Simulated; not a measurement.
# Settings compared: Mg3Sc2Ni2

The command:

```bash
dft run input.yaml --threads 1 --pin off --max-ram 2560MiB --backend cpu --events-out ev --progress --plain --runs-dir out
```

The input file (plane waves):

```yaml
crystal:
  lattice:
    - [3.780586, 0.0, 0.0]
    - [1.890293, -10.073359, 0.0]
    - [0.0, 0.0, -3.476052]
  atoms:
    - { symbol: Sc, position: [0.17641, 0.64718, 0.0] }
    - { symbol: Sc, position: [0.82359, 0.35282, 0.0] }
    - { symbol: Ni, position: [0.28698, 0.42604, 0.5] }
    - { symbol: Ni, position: [0.71302, 0.57396, 0.5] }
    - { symbol: Mg, position: [0.4198, 0.1604, 0.5] }
    - { symbol: Mg, position: [0.5802, 0.8396, 0.5] }
    - { symbol: Mg, position: [0.0, 0.0, 0.0] }
  symmetry: { tolerance: 0.0003 }
kpoints:
  mp_grid: { grid: [5, 5, 5], shift: [0, 0, 0] }
magnetization:
  spin_polarized: false
scf:
  occupations: { method: fermi_dirac, width: 0.0538 }
hamiltonian:
  pseudopotentials: { kind: paw }
  xc: r2scan
basis:
  ecutwfc: 500
output:
  forces: true
  stress: true
  eigenvalues: true
relax:
  max_steps: 40
  cell: {}
```

Origin of the cell: a known structure type with other elements, at an estimated volume, so it need not be a known compound.

Output of this run (shortened):

```
SCF iter   1: F=—  HF=-21752.876666 eV  Δρ=4.04e-2  dr2=2.30e0  dr2_τ=1.25e-1  defer=5
SCF iter   2: F=—  HF=-21753.438744 eV  Δρ=9.94e-2  dr2=1.14e1  dr2_τ=6.79e-2  defer=42  recentre
SCF iter   3: F=—  HF=-21752.895524 eV  Δρ=1.82e-2  dr2=5.13e-1  dr2_τ=1.44e-3  defer=39
SCF iter   4: F=—  HF=-21752.853918 eV  Δρ=5.90e-3  dr2=2.73e-2  dr2_τ=5.03e-4  defer=39
SCF iter   5: F=—  HF=-21752.853622 eV  Δρ=2.88e-3  dr2=1.35e-2  dr2_τ=2.58e-5  defer=39
SCF iter   6: F=—  HF=-21752.853246 eV  Δρ=6.69e-4  dr2=1.17e-3  dr2_τ=1.58e-5  defer=39
SCF iter   7: F=—  HF=-21752.853271 eV  Δρ=5.71e-4  dr2=4.98e-4  dr2_τ=1.76e-6  defer=39
SCF iter   8: F=—  HF=-21752.853259 eV  Δρ=4.29e-4  dr2=2.01e-4  dr2_τ=1.05e-6  defer=39
SCF iter   9: F=—  HF=-21752.853249 eV  Δρ=2.35e-5  dr2=1.17e-6  dr2_τ=1.65e-8  defer=39
SCF iter  10: F=—  HF=-21752.853259 eV  Δρ=3.97e-5  dr2=2.74e-6  dr2_τ=1.09e-8  defer=39
SCF iter  11: F=-21752.853259 eV  HF=-21752.853259 eV  Δρ=4.30e-6  dr2=2.18e-8  dr2_τ=3.36e-10
relax step   1: F+E_penalty+E_count = -21752.853259 eV  Δ(F+E_penalty+E_count) = +0.000e0 eV  max|allowed force component| = 4.384e-1 eV/Å  Δτ_max = 0.0000 Å  P = -0.471 GPa  Ω = 132.379 Å³ […]
relax step   2: F+E_penalty+E_count = -21752.975352 eV  Δ(F+E_penalty+E_count) = -1.221e-1 eV  max|allowed force component| = 2.466e-1 eV/Å  Δτ_max = 0.1308 Å  P = +0.548 GPa  Ω = 133.984 Å³ […]
relax step   3: F+E_penalty+E_count = -21753.006180 eV  Δ(F+E_penalty+E_count) = -3.083e-2 eV  max|allowed force component| = 1.683e-1 eV/Å  Δτ_max = 0.0270 Å  P = +0.040 GPa  Ω = 134.308 Å³ […]
relax step   4: F+E_penalty+E_count = -21753.041289 eV  Δ(F+E_penalty+E_count) = -3.511e-2 eV  max|allowed force component| = 2.047e-1 eV/Å  Δτ_max = 0.0272 Å  P = -0.224 GPa  Ω = 134.737 Å³ […]
relax step   5: F+E_penalty+E_count = -21753.052132 eV  Δ(F+E_penalty+E_count) = -1.084e-2 eV  max|allowed force component| = 7.011e-2 eV/Å  Δτ_max = 0.0292 Å  P = -0.157 GPa  Ω = 134.414 Å³ […]
relax step   6: F+E_penalty+E_count = -21753.053628 eV  Δ(F+E_penalty+E_count) = -1.496e-3 eV  max|allowed force component| = 5.696e-3 eV/Å  Δτ_max = 0.0080 Å  P = -0.017 GPa  Ω = 134.353 Å³ […]
relax step   7: F+E_penalty+E_count = -21753.055858 eV  Δ(F+E_penalty+E_count) = -2.230e-3 eV  max|allowed force component| = 5.517e-3 eV/Å  Δτ_max = 0.0000 Å  P = -0.018 GPa  Ω = 134.353 Å³  stress off target by 5.79e-2 GPa […]
relax step   8: F+E_penalty+E_count = -21753.055902 eV  Δ(F+E_penalty+E_count) = -4.434e-5 eV  max|allowed force component| = 4.041e-3 eV/Å  Δτ_max = 0.0009 Å  P = +0.013 GPa  Ω = 134.305 Å³ […]
relax step   9: F+E_penalty+E_count = -21753.055877 eV  Δ(F+E_penalty+E_count) = +2.535e-5 eV  max|allowed force component| = 4.040e-3 eV/Å  Δτ_max = 0.0000 Å  P = +0.013 GPa  Ω = 134.305 Å³  stress off target by 3.39e-2 GPa […]
SCF 9 converged in 5 iterations: F = -21753.055877 eV  dr2 = 3.70e-11
basis re-selected at this cell: Δ(F+E_penalty+E_count) = +2.535e-5 eV, ΔP = -0.000 GPa vs the last step (what re-selecting the basis moved, of the pressure what is left beyond the Pulay corre […]
SCF converged after 5 iterations
Free energy (F): -21753.055877 eV
Harris-Foulkes:  -21753.055877 eV  (|F-HF|=1.09e-11)
Internal energy: -21753.036887 eV  (E = F + TS)
E sigma→0 (E₀):  -21753.046382 eV
Entropy (-TS):   -0.018989 eV (-2.713 meV/atom)
Fermi energy:    9.293345 eV
--- Per-component energies (eV) ---
  E_band       = -2294.623672
  E_kinetic    = 1316.985093
  E_local      = -20750.804826  (includes V_loc(G=0)·N_el)
  E_nonlocal   = 1732.438767
  E_hartree    = 8750.017767
  E_xc         = -438.855265
  E_vxc        = -635.820392  (∫ρ·V_xc dr)
  E_paw        = -6109.015102  (= ΣΔE_a)
  E_vpaw       = -1501.969452  (= ΣTr[D̂ρ^β])
  E_aug_tail   = 0.000489  (compensation charges beyond the density's cutoff)
  E_vtau       = 44.511809  (kinetic-family band-sum trace: ∫τ·v_τ [+ j·A + Jᵃ·Aᵃ] dr)
  E_ewald      = -6252.648065
  E_core_change = -1.155745  (= ΣΔE_core)
  E_smearing   = -0.018989  (= −TS)
  Σ components = -21753.055877   (vs F -21753.055877, Δ=0.00e0)
--- Forces (eV/Å), atoms counted from 1 ---
  atom   1  Sc     0.000000     0.000915    -0.000000
  atom   2  Sc     0.000000    -0.000915     0.000000
  atom   3  Ni     0.000000     0.004040    -0.000000
  atom   4  Ni     0.000000    -0.004040     0.000000
  atom   5  Mg     0.000000     0.001521    -0.000000
  atom   6  Mg     0.000000    -0.001521     0.000000
  atom   7  Mg     0.000000     0.000000     0.000000
  max |Σ_I F_I| component: 2.17e-19 eV/Å
--- Stress (GPa, compression-positive) ---
       -0.003587       0.000000       0.000000
        0.000000       0.007833       0.000000
        0.000000       0.000000       0.033932
  P = ⅓ Tr σ = 0.0127 GPa (0.127 kbar)
--- Relaxed structure (7 steps of the walk, 7 accepted, 2 SCFs on fresh bases) ---
  F+E_penalty+E_count = -21753.055877 eV   max|allowed force component| = 4.040e-3 eV/Å   (the final SCF, on the basis selected at the relaxed cell)
  cell:  # Å, volume = 134.3048 Å³
    - [3.594009, 0.0, 0.0]
    - [1.797005, -10.839327, 0.0]
    - [0.0, 0.0, -3.447545]
  atoms:
    - { symbol: Sc, position: [0.181549, 0.636902, 0.0] }
    - { symbol: Sc, position: [0.818451, 0.363098, 0.0] }
    - { symbol: Ni, position: [0.287419, 0.425162, 0.5] }
    - { symbol: Ni, position: [0.712581, 0.574838, 0.5] }
    - { symbol: Mg, position: [0.413267, 0.173465, 0.5] }
    - { symbol: Mg, position: [0.586733, 0.826535, 0.5] }
    - { symbol: Mg, position: [0.0, 0.0, 0.0] }
```

The same input was run again with these changes:

1. `scf.eigensolver.kind` default → davidson; `scf.occupations.width` 0.0538 → default; `scf.occupations.method` fermi_dirac → tetrahedron_uncorrected
2. `hamiltonian.xc` r2scan → rpbe; `scf.algorithm` default → direct_min
3. `basis.ecutrho_ratio` default → 9; `scf.mixing.preconditioner` default → none
4. `magnetization` { spin_polarized: false } → default; `crystal.atoms[0].spin` default → 2.0; `scf.max_iter` default → 80; typed moments: Sc1 2

```tsv
run	end	SCF iterations	volume (Å³/atom)	max force component (eV/Å)	moment (μB)	ΔE(σ→0) (meV/atom)
base	converged	80	19.19	0.004	–	0
1	converged	84	19.19	0.002	–	38.17
2	converged	43	20.15	0.006	–	–
3	converged	80	19.19	0.004	–	-0.02
4	input refused	0	–	–	–	–
```

Energies are compared only where functional, datasets, charge and starting cell are the same.

Caveats of the base run: no spin polarisation, so a magnetic state may lie lower; the k mesh is coarse if the cell is a metal; the relaxation held the start's symmetry, so the end may be a saddle point.

Run 1: forces and stress under tetrahedra may miss the slope of the energy.
Run 2: forces of this functional can be a tenth off on datasets made under PBE.

Time of the base run: 3.5 min on 1 thread of Intel(R) Xeon(R) Platinum 8375C CPU @ 2.90GHz (Ice Lake), on a shared host, peak memory 0.83 GiB, from the program's own first density.
